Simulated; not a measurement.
# Calculated field gradients at the nuclei for Ba₆LiNb₂IrCl₂O₁₂

The cell is a Materials Project structure (computed, not necessarily an observed phase).

```
Ba Li Nb Ir Cl O
1.0
     5.44035   -2.92297    0.00000
     5.44035    2.92297    0.00000
    -0.79077    0.00000   15.23326
Ba Li Nb Ir Cl O
6 1 2 1 2 12
Direct
  0.32714 0.32714 0.63125
  0.33004 0.33004 0.21261
  0.68127 0.68127 0.36253
  0.64096 0.64096 0.08062
  0.29867 0.29867 0.96066
  0.70565 0.70565 0.78375
  0.46581 0.46581 0.82933
  0.99803 0.99803 0.18536
  0.01349 0.01349 0.81535
  0.99768 0.99768 0.99739
  0.67397 0.67397 0.57535
  0.33096 0.33096 0.42056
  0.15941 0.69095 0.08394
  0.33096 0.83346 0.24264
  0.17075 0.67900 0.75177
  0.83346 0.33096 0.24264
  0.84478 0.84478 0.24242
  0.82289 0.31543 0.91024
  0.16701 0.16701 0.76005
  0.31543 0.82289 0.91024
  0.84943 0.84943 0.91079
  0.69095 0.15941 0.08394
  0.67900 0.17075 0.75177
  0.15061 0.15061 0.08960
```

Atoms are numbered from 1 in the order listed; like atoms form one site, named after its first atom.

Level of theory: DFT, PBE, plane waves and PAW, scalar-relativistic, 420 eV cutoff, Γ-centred 5×5×2 k-points, Fermi–Dirac smearing 0.02 eV.

V_zz is the principal component of the electric field gradient with the largest magnitude, η = (V_xx − V_yy)/V_zz and C_Q = eQV_zz/h. Directions are in the Cartesian axes of the cell vectors above, for the atom listed; none is given where the gradient is under 0.02 or η is above 0.95.

Q: Which values are expected at the nuclei?

A: 

```
site  first atom                                                                   first shell  V_zz (10²¹ V/m²)     η  direction of V_zz (x, y, z)
 Ba1           1  3 O at 2.55–2.69 Å, 3 Cl at 3.22–3.45 Å; also 1 Li at 3.31 Å, 1 Cl at 3.91 Å            -15.93  0.32               0.15 0.00 0.99
 Ba2           2                                            9 O at 2.64–3.12 Å, 1 Cl at 3.17 Å             -1.31  0.77               0.49 0.00 0.87
 Ba3           3                                       3 O at 2.54–2.62 Å, 3 Cl at 3.25–3.44 Å            -15.34  0.23               0.12 0.00 0.99
 Ba4           4                      12 O at 2.82–3.53 Å; also 2 Ir at 3.52 Å, 2 Ba at 3.89 Å             -5.12  0.42               0.00 1.00 0.00
 Ba5           5                   7 O at 2.61–3.08 Å; also 1 Li at 2.77 Å, 3 O at 3.31–3.42 Å             11.30  0.43              -0.62 0.00 0.78
 Ba6           6        7 O at 2.43–2.97 Å, 1 Cl at 3.18 Å; also 1 Li at 2.74 Å, 2 O at 3.41 Å              6.83  0.93              0.93 0.00 -0.37
  Li           7                                                            4 O at 1.94–2.20 Å              0.67  0.07              0.88 0.00 -0.48
 Nb8           8                                                            6 O at 1.91–2.27 Å              5.92  0.09              -0.43 0.00 0.90
 Nb9           9                                                            6 O at 1.91–2.36 Å              6.19  0.18              0.71 0.00 -0.70
  Ir          10                                                            6 O at 2.03–2.13 Å             12.72  0.88              -0.34 0.00 0.94
Cl11          11                                                           5 Ba at 3.18–3.91 Å             -0.71  0.03              0.93 0.00 -0.38
Cl12          12                                                           5 Ba at 3.17–3.96 Å             -0.76  0.54              1.00 0.00 -0.07
 O13          13           1 Ir at 2.09 Å, 1 Nb at 2.18 Å, angle 84°; also 3 Ba at 2.75–2.82 Å              8.56  0.35             -0.43 -0.62 0.65
 O14          14                                      1 Nb at 1.91 Å; also 4 Ba at 2.54–3.12 Å             -2.20  0.60              -0.42 0.90 0.10
 O15          15          1 Li at 1.94 Å, 1 Nb at 1.96 Å, angle 100°; also 2 Ba at 2.55–2.85 Å              2.12  0.72             0.78 -0.59 -0.23
 O17          17                                      1 Nb at 1.92 Å; also 4 Ba at 2.62–3.23 Å              1.50  0.85               0.00 1.00 0.00
 O18          18      1 Nb at 2.11 Å, 1 Ir at 2.13 Å, 1 Li at 2.20 Å; also 3 Ba at 2.90–3.06 Å              8.18  0.16             -0.35 -0.64 0.68
 O19          19                                      1 Nb at 1.91 Å; also 4 Ba at 2.69–3.31 Å             -1.51  0.89               0.99 0.00 0.14
 O21          21           1 Ir at 2.03 Å, 1 Nb at 2.36 Å, 1 Ba at 2.43 Å; also 2 Ba at 3.08 Å              7.56  0.44               0.73 0.00 0.68
 O24          24                      1 Ir at 2.12 Å, 1 Nb at 2.27 Å; also 4 Ba at 2.61–2.93 Å              6.90  0.43               0.77 0.00 0.64
```

At Ba5 V_zz points along its shortest bond, to O (within 3°). At O21 V_zz points along its shortest bond, to Ir (within 3°). At O24 V_zz points along the shorter of its two bonds, to Ir (within 2°).

The largest force is 0.6 eV/Å, so the atoms aren't at the calculated equilibrium and relaxing them would move these values. Spin–orbit coupling is left out, which by the program's warning shifts gradients at and beside heavy atoms such as Ir by some per cent, and by up to a factor of two. With these PAW files V_zz is typically within 2 to 3 % of all-electron values, but misses above 10 % occur on Li.

The run took 4.2 min of wall time (8.4 min of CPU time) and 1.5 GiB at its peak, on 2 threads of Arm Neoverse N1 (aarch64; 36 cores open to the job, memory cap 5.0 GiB, no GPU), a shared host with a load of 0.9 a core.
